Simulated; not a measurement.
In plane-wave PAW PBE, Ge2Mo in the MoSi2 or CaC2 type structure (I4/mmm) relaxes to a = 3.337 Å, c = 8.285 Å. Its formation energy from the elements is -0.14 eV/atom, with no fitted shifts.

Electronic character: metallic (no gap).

The bulk modulus is 1600 kbar.

The first step of the workflow began from a Materials Project structure, measured or hypothetical; the Crystallography Open Database copy checked does not list it. COD files the formula under space group No. 62, so this cell is another polymorph or a model. Its standing as an ambient phase is unchecked. The cell was relaxed with PBE under the symmetry of its start; its stability against distortions is not shown here. No spin polarisation was allowed. The references are the lowest solids computed at this level, not always the standard phases. Scalar-relativistic: spin–orbit coupling is off unless named, which matters more the heavier the elements.

Potentials: the later of the program's two PAW sets.
